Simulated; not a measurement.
## NbB as a free-standing sheet: computed properties

NbB:
```
CELL_PARAMETERS angstrom
      3.09256     0.00000     0.00000
     -1.54628     2.67824     0.00000
      0.00000     0.00000    32.00000
ATOMIC_POSITIONS crystal
  B  0.33333 0.66667 0.50000
  B  0.66667 0.33333 0.50000
  Nb 0.00000 0.00000 0.54757
  Nb 0.00000 0.00000 0.45243
```
The layer is periodic in x and y and isolated along z.

Method: DFT-r²SCAN+D4 with PAW potentials. Lattice and atoms are relaxed at this level; other levels are named.

Structure:

| Property | Result |
|---|---|
| In-plane lattice | a = 3.093 Å |
| Distance between the outermost nuclei | 3.04 Å |

Electronic structure:

| Property | Result |
|---|---|
| Electronic character | metallic |
| Work function | 4.65 eV |
| Gap with spin–orbit coupling | none |

Charges:

| Property | Result |
|---|---|
| Bader charges | B -0.81, Nb +0.81 e |

Space group P6/mmm (hexagonal MBene M2B2-type). The layer was typed in or built on a layer type; whether it exists free-standing was not checked. Symmetry was held in the r²SCAN+D4 relaxation; whether a distortion lowers the energy is not shown. No spin polarisation was allowed. Spin–orbit coupling is left out wherever it is not named.

Potentials: the later of the program's two PAW sets.
